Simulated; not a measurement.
Consider the following.

CuCl (zinc blende), conventional cell a = b = c = 5.357 Å, α = β = γ = 90.00°. The calculation uses the primitive cell of 2 atoms, to which meshes and values per cell refer.

Equation-of-state scan: isotropic scaling of the cell above, V₀ being its volume. Symmetry pins the atoms to their sites.

All values below come from r2SCAN (plane waves to 500 eV, PAW, scalar-relativistic). k mesh 11×11×11 (Γ-centred), Fermi-Dirac smearing 0.05 eV. The energy includes the smearing's −TS. Compression counts positive. CuCl is run without spin polarisation. CuCl was relaxed with its symmetry unable to fall. ΔE is measured from the relaxed starting cell.

The scan covers V/V₀ from 0.900 to 1.100 in 13 points.

What pressure does the cell carry at V/V₀ = 0.900?

7.80 GPa.

What is ΔE at V/V₀ = 1.100?

28.2 meV/atom.

What is ΔE at V/V₀ = 0.900?

42.1 meV/atom.

(Under strain, the slope of the energy per volume gives the stress and its curvature an elastic modulus.)
